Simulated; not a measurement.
The relaxed structure here is a generated cell of Bi2Se3: the first start was made by a random draw of sites in a space group, and the end was not matched to a known phase here, so it may be hypothetical. Known forms of Bi2Se3 include space group No. 166.

One stationary structure of Bi2Se3. Space group Pn-3m (No. 224). Method: r2SCAN (plane waves to 500 eV, PAW, scalar-relativistic).

Space group Pn-3m, origin choice 1 (No. 224); a = b = c = 6.9173 Å, α = β = γ = 90.00°

```
atom  site  symmetry       x       y       z
----  ----  --------  ------  ------  ------
Bi      4b      .-3m  0.2500  0.2500  0.2500
Se      6d     -42.m  0.0000  0.0000  0.5000
```

| Item | Value |
|---|---|
| Volume per atom | 33.10 Å³ |
| Band gap | zero (metallic) |
| Density of states at the Fermi level | about 0.38 states/eV/atom (0.05 eV Fermi–Dirac broadening, 7×7×7 k-mesh) |
| Shortest distances | Bi–Se 3.00 Å; Se–Se 3.46 Å |
| k-mesh | 7×7×7 |

Band energies at high-symmetry points (eV from the Fermi level; labels of this space group; no spin-orbit coupling), from −5 eV up to 5.0 eV:

| point | energies |
|---|---|
| Γ | -4.93 -4.93 -4.93 -3.77 -3.77 -3.77 -2.53 -2.53 -2.53 -1.50 -1.50 -1.50 -1.26 -1.26 -1.26 -1.06 0.17 0.17 0.17 1.54 1.54 1.54 1.82 1.82 3.57 3.57 3.57 3.64 4.54 4.54 4.54 |
| X | -4.90 -4.90 -3.92 -3.92 -3.06 -3.06 -2.97 -2.97 -2.85 -2.85 -1.84 -1.84 -1.26 -1.26 -0.41 -0.41 -0.03 -0.03 0.32 0.32 2.04 2.04 2.19 2.19 3.15 3.15 3.29 3.29 3.89 3.89 |
| M | -3.94 -3.94 -3.68 -3.68 -3.61 -3.61 -3.40 -3.40 -3.25 -3.25 -1.60 -1.60 -1.14 -1.14 -0.66 -0.66 -0.62 -0.62 0.77 0.77 1.79 1.79 2.73 2.73 3.15 3.15 3.46 3.46 3.94 3.94 |
| R | -4.55 -3.57 -3.57 -3.57 -3.52 -3.52 -3.24 -3.24 -3.24 -1.99 -1.99 -1.99 -1.92 -1.92 -0.77 -0.77 -0.77 -0.22 0.12 0.12 0.12 2.97 3.45 3.45 3.46 3.46 3.46 4.33 4.33 4.33 |

No spin polarisation in the result.

The run could not lose the symmetry of its start: the end is stationary, and may be a saddle point rather than a minimum.

All atoms sit on sites fixed by symmetry, so only the cell could relax.
